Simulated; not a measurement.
A generated cell, not matched to a known phase here, of ZrTe2PbO: Imma (No. 74), oI20; a = 6.5505 Å, b = 11.4624 Å, c = 6.9620 Å, α = 90.00°, β = 90.00°, γ = 90.00°; Zr 4e (0.000, 0.750, 0.097); Pb 4b (0.000, 0.000, 0.500); Te 4c (0.250, 0.250, 0.250); O 4d (0.250, 0.250, 0.750); Te 4a (0.000, 0.000, 0.000). All values below come from PBEsol (plane waves to 420 eV, PAW, scalar-relativistic). Element references, the lowest calculated here: Zr (P6/mmm, not the ambient form), Te (P3₁21), Pb (Fm-3m), O (C2/m, ferromagnetic, forced by one molecule a cell; α-O2 is antiferromagnetic); gases are represented by their molecular solids.

Total energies (eV/atom, σ → 0; comparable only within this code, potentials and settings):

| phase | E (eV/atom) |
|---|---|
| ZrTe2PbO (Imma) | -6050.063 |
| Zr (P6/mmm) | -4128.645 |
| Te (P3₁21) | -6901.513 |
| Pb (Fm-3m) | -11754.947 |
| O (C2/m) | -558.291 |
| TePb (Fm-3m) | -9328.595 |
| ZrO2 (P2₁/c) | -1751.924 |

Problem. What is the formation energy of this Imma form of ZrTe2PbO from the elements?

Solution. E_f = -6050.063 − [1 × (-4128.645) + 2 × (-6901.513) + 1 × (-11754.947) + 1 × (-558.291)] / 5 = -1.08 eV/atom (-5.4 eV per formula unit).

A lower structure of this composition may exist.

Static energies, no anion corrections, no zero-point energy. Values are rounded to 0.01 eV/atom. Not shown to be the ambient phase of their composition (a lower form may be missing, and a cell relaxed within its start's symmetry can be a saddle point): ZrTe2PbO (Imma). Spin-orbit coupling is missing from these energies, which matters for elements this heavy. The compounds carry no spin polarisation. No Hubbard U is applied.
